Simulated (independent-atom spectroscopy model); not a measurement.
KP₂Ir₂: X-ray fluorescence

Material: KP₂Ir₂, density 7.936 g/cm³ (from a DFT-relaxed cell). Calculated with the Sherman equation for a thick sample under monochromatic light: primary fluorescence only, ideal detector. Only a fixed set of main lines is modelled (Kα, Kβ; from Sc Lℓ, Lη, Lα, Lβ1-4,6,15, Lγ1-3; from Gd Mα and Mβ, which are rough), and Siegbahn partners within 80 eV are merged at their weighted mean. Lines under 1 keV or 0.3 % are left out.

Input settings:

```yaml
task: "xrf"
elements: ["K", "P", "Ir"]
counts: [1, 2, 2]
density: 7.936   # g/cm^3
photon_energy: 12.0   # keV
incidence_angle: 45   # deg
take_off_angle: 45   # deg
```

Conditions: 12 keV photons, incidence 45°, take-off 45° from the surface.

```
energy (keV)  assignment  relative intensity  depth (μm)
       1.979    Ir Mα1,2                 3.0        0.83
       2.052       Ir Mβ                0.76        0.75
       3.313     K Kα1,2                0.39        0.56
       8.041       Ir Lℓ                 4.1         2.9
       9.167    Ir Lα1,2               100.0         3.4
      10.525      Ir Lβ6                 1.4         3.9
      10.919   Ir Lβ2,15                21.9         4.1
```

The depth is the 1/e sampling depth of each line in this geometry.

No peak is listed for P: its lines are not excited, lie outside the range or fall under the cut.
